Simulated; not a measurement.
Input, command and steps of a relaxation.

```yaml
crystal:
  lattice:
    - [-4.2137635779, 4.2137635779, 0.0]
    - [0.0, 4.2137635779, -4.2137635779]
    - [-4.2137635779, 0.0, -4.2137635779]
  atoms:
    - { symbol: W, position: [0.0, 0.5, 0.5] }
    - { symbol: Mo, position: [0.5, 0.0, 0.0] }
    - { symbol: W, position: [0.0, 0.5, 0.0] }
    - { symbol: W, position: [0.5, 0.0, 0.5] }
    - { symbol: W, position: [0.0, 0.0, 0.5] }
    - { symbol: W, position: [0.5, 0.5, 0.0] }
    - { symbol: "N", position: [0.75, 0.75, 0.75] }
    - { symbol: "N", position: [0.25, 0.25, 0.25] }
    - { symbol: "N", position: [0.25, 0.75, 0.25] }
    - { symbol: "N", position: [0.75, 0.25, 0.75] }
    - { symbol: "N", position: [0.25, 0.25, 0.75] }
    - { symbol: "N", position: [0.75, 0.75, 0.25] }
    - { symbol: "N", position: [0.25, 0.75, 0.75] }
    - { symbol: "N", position: [0.75, 0.25, 0.25] }
basis:
  ecutwfc: 420
kpoints:
  mp_grid: { grid: [8, 8, 8] }
hamiltonian:
  xc: pbe
scf:
  occupations: { method: gaussian, width: 0.1 }
output:
  forces: true
  stress: true
  eigenvalues: true
  write_density: true
  write_potential: true
  elf: true
  volumetric_format: npy
relax:
  adjacent_minimum: "off"
  f_tol: 0.015
  max_steps: 60
  cell: { stress_tol: 0.15 }
```

```bash
dft run input.yaml --threads 2 --pin off --max-ram 5120MiB --backend cpu --events-out ev --progress --plain --runs-dir out
```

Level of theory: DFT PBE, scalar-relativistic, plane waves, PAW.

Of 4 frames 3 are shown, positions in Å and forces in eV/Å; the SCF threshold varies from step to step. Steps run on the plane waves of an earlier cell, with a Pulay correction in the pressure. The basis is chosen afresh for the last frame, the zero of the energies, and at times for earlier ones too; energy and pressure step there, also at an unchanged geometry.

```xyz
14
Lattice="-4.2138 4.2138 0.0000 0.0000 4.2138 -4.2138 -4.2138 0.0000 -4.2138" Properties=species:S:1:pos:R:3:forces:R:3 pbc="T T T" step=1 free_energy_over_end_meV_per_atom=1.01 pressure_GPa=-0.13
W    -2.1069    2.1069   -4.2138    0.0000    0.0000    0.0000
Mo   -2.1069    2.1069    0.0000    0.0000    0.0000    0.0000
W     0.0000    2.1069   -2.1069    0.0000    0.0000    0.0000
W    -4.2138    2.1069   -2.1069    0.0000    0.0000    0.0000
W    -2.1069    0.0000   -2.1069    0.0000    0.0000    0.0000
W    -2.1069    4.2138   -2.1069    0.0000    0.0000    0.0000
N    -6.3206    6.3206   -6.3206    0.0000    0.0000    0.1761
N    -2.1069    2.1069   -2.1069    0.0000    0.0000   -0.1761
N    -2.1069    4.2138   -4.2138    0.0000   -0.3514    0.0000
N    -6.3206    4.2138   -4.2138    0.0000    0.3514    0.0000
N    -4.2138    2.1069   -4.2138    0.3514    0.0000    0.0000
N    -4.2138    6.3206   -4.2138   -0.3514    0.0000    0.0000
N    -4.2138    4.2138   -6.3206    0.0000    0.0000    0.0000
N    -4.2138    4.2138   -2.1069    0.0000    0.0000    0.0000
14
Lattice="-4.2166 4.2166 0.0000 0.0000 4.2166 -4.2062 -4.2166 0.0000 -4.2062" Properties=species:S:1:pos:R:3:forces:R:3 pbc="T T T" step=2 free_energy_over_end_meV_per_atom=0.04 pressure_GPa=0.11
W    -2.1083    2.1083   -4.2062    0.0000    0.0000    0.0000
Mo   -2.1083    2.1083    0.0000    0.0000    0.0000    0.0000
W     0.0000    2.1083   -2.1031    0.0000    0.0000    0.0000
W    -4.2166    2.1083   -2.1031    0.0000    0.0000    0.0000
W    -2.1083    0.0000   -2.1031    0.0000    0.0000    0.0000
W    -2.1083    4.2166   -2.1031    0.0000    0.0000    0.0000
N    -6.3249    6.3249   -6.3041    0.0000    0.0000    0.0657
N    -2.1083    2.1083   -2.1082    0.0000    0.0000   -0.0657
N    -2.1083    4.2048   -4.2062    0.0000   -0.0765    0.0000
N    -6.3249    4.2284   -4.2062    0.0000    0.0765    0.0000
N    -4.2048    2.1083   -4.2062    0.0765    0.0000    0.0000
N    -4.2284    6.3249   -4.2062   -0.0765    0.0000    0.0000
N    -4.2166    4.2166   -6.3092    0.0000    0.0000    0.0000
N    -4.2166    4.2166   -2.1031    0.0000    0.0000    0.0000
14
Lattice="-4.2192 4.2192 0.0000 0.0000 4.2192 -4.2040 -4.2192 0.0000 -4.2040" Properties=species:S:1:pos:R:3:forces:R:3 pbc="T T T" step=4 free_energy_over_end_meV_per_atom=0.00 pressure_GPa=-0.10
W    -2.1096    2.1096   -4.2040    0.0000    0.0000    0.0000
Mo   -2.1096    2.1096    0.0000    0.0000    0.0000    0.0000
W     0.0000    2.1096   -2.1020    0.0000    0.0000    0.0000
W    -4.2192    2.1096   -2.1020    0.0000    0.0000    0.0000
W    -2.1096    0.0000   -2.1020    0.0000    0.0000    0.0000
W    -2.1096    4.2192   -2.1020    0.0000    0.0000    0.0000
N    -6.3288    6.3288   -6.2980    0.0000    0.0000    0.0023
N    -2.1096    2.1096   -2.1100    0.0000    0.0000   -0.0023
N    -2.1096    4.2039   -4.2040    0.0000    0.0001    0.0000
N    -6.3288    4.2345   -4.2040    0.0000   -0.0001    0.0000
N    -4.2039    2.1096   -4.2040   -0.0001    0.0000    0.0000
N    -4.2345    6.3288   -4.2040    0.0001    0.0000    0.0000
N    -4.2192    4.2192   -6.3060    0.0000    0.0000    0.0000
N    -4.2192    4.2192   -2.1020    0.0000    0.0000    0.0000
```

It took 93 s on 2 threads of Intel(R) Xeon(R) Platinum 8259CL CPU @ 2.50GHz (Skylake/Cascade Lake), with other jobs on the host, peak memory 0.89 GiB.

Spin–orbit coupling is left out, which can shift energies with elements as heavy as these.